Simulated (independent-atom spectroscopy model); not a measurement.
**X-ray reflectivity of InP / Zr / SiO₂**

Calculated: specular X-ray reflectivity by Parratt recursion with Névot-Croce roughness and Henke factors; no beam divergence or background; θ is the grazing angle of incidence, not 2θ. Photon energy 8047.8 eV; layers from the top.

| layer | density (g/cm³) | thickness (nm) | roughness of its top (nm) |
| --- | --- | --- | --- |
| InP | 4.14 | 3.13 | 0.93 |
| Zr | 6.26 | 12.5 | 0.14 |
| SiO₂ | 2.2 | substrate | 0.95 |

```csv
θ (°),log₁₀ R
0.1,-0.02
0.15,-0.04
0.2,-0.05
0.25,-0.09
0.3,-0.17
0.35,-0.39
0.4,-1.02
0.45,-2.87
0.5,-2.06
0.55,-2.00
0.6,-2.38
0.65,-3.16
0.7,-3.42
0.75,-3.24
0.8,-3.51
0.85,-4.43
0.9,-4.00
0.95,-3.53
1,-3.48
1.05,-3.68
1.1,-4.14
1.15,-4.43
1.2,-4.10
1.25,-3.93
1.3,-3.96
1.35,-4.14
1.4,-4.42
1.45,-4.64
1.5,-4.64
1.55,-4.59
1.6,-4.62
1.65,-4.74
1.7,-4.92
1.75,-5.10
1.8,-5.21
1.85,-5.23
1.9,-5.23
1.95,-5.25
2,-5.31
2.05,-5.39
2.1,-5.46
2.15,-5.50
2.2,-5.53
2.25,-5.54
2.3,-5.57
2.35,-5.61
2.4,-5.65
2.45,-5.70
2.5,-5.74
2.55,-5.77
```

The reflectivity stays below one half from 0.35° on. Away from its ends the grid shows 5 minima deeper than 0.02 in log₁₀ R, and log₁₀ R is -5.8 at 2.55°.
